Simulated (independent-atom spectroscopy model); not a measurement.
Calculated: specular X-ray reflectivity by Parratt recursion with Névot-Croce roughness and Henke factors; no beam divergence or background; θ is the grazing angle of incidence, not 2θ. Photon energy 10000 eV (λ = 1.2398 Å).

Task: A film of Fe lies on GaAs (density 5.32 g/cm³, roughness 0.3 nm). What thickness, density and surface roughness give this curve?

(θ (°), log₁₀ R): (0.100, -0.03), (0.150, -0.05), (0.200, -0.07), (0.250, -0.16), (0.300, -0.39), (0.350, -0.85), (0.400, -1.65), (0.450, -2.10), (0.500, -1.95), (0.550, -2.05), (0.600, -2.40), (0.650, -3.04), (0.700, -3.42), (0.750, -3.09), (0.800, -3.02), (0.850, -3.20), (0.900, -3.66), (0.950, -4.68), (1.000, -4.40), (1.050, -3.95), (1.100, -3.91), (1.150, -4.12), (1.200, -4.66), (1.250, -6.20), (1.300, -5.10), (1.350, -4.70), (1.400, -4.67), (1.450, -4.88), (1.500, -5.32), (1.550, -5.76), (1.600, -5.52), (1.650, -5.32), (1.700, -5.33), (1.750, -5.49), (1.800, -5.74), (1.850, -5.90), (1.900, -5.87), (1.950, -5.83), (2.000, -5.86), (2.050, -5.98)

Result: The curve was made with thickness 11.7 nm, density 7.02 g/cm³ and roughness 0.8 nm. In a fit the fringe spacing fixes the thickness, the fringe contrast, and the critical angle where the film's is the higher one, the density, and the decay at high angle the roughness. Three successive clear minima on this grid, from 1.25° to 1.85°, give λ/(2Δsin θ) ≈ 12 nm without a refraction correction.
